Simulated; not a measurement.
A scan (energy against volume; even scaling of the relaxed cell, symmetry kept) gave these values. Computed with PBEsol (plane waves to 420 eV, PAW, scalar-relativistic).

| Item | Value |
|---|---|
| Bulk modulus at fixed cell shape B₀ (third-order Birch-Murnaghan fit) | 174 GPa |
| Pressure derivative B₀′ (fit) | 4.4 |
| Equilibrium volume of the fit | 17.65 Å³/atom |

**Question.** Of these crystals, all scanned alike, which one is it?
A) ZrRh (space group Pnma)
B) hypothetical Ga₂O₃ (space group P-3m1)
C) HfO₂ (space group Pnma)

**Answer.** A, ZrRh (space group Pnma). The others have, for the bulk modulus at fixed cell shape: Ga2O3 115 GPa, HfO2 255 GPa

All were relaxed with their symmetry unable to fall. Ga2O3 was placed on the given prototype; in this space group it isn't among the measured cells at hand, so it is a hypothetical phase, unless it forms under other conditions; the measured ambient cells at hand have space group No. 12 or 33 or 167. HfO2 is run without spin polarisation. Spin-orbit coupling is left out. This structure of HfO2 comes from the Materials Project and wasn't matched to a measured cell, so whether it has been observed is unchecked; the measured ambient cells at hand have space group No. 14 or 225. ZrRh is run without spin polarisation. With the shape held, the modulus is that of even scaling; a crystal free to change shape is softer.

(Under strain, the slope of the energy per volume gives the stress and its curvature an elastic modulus.)
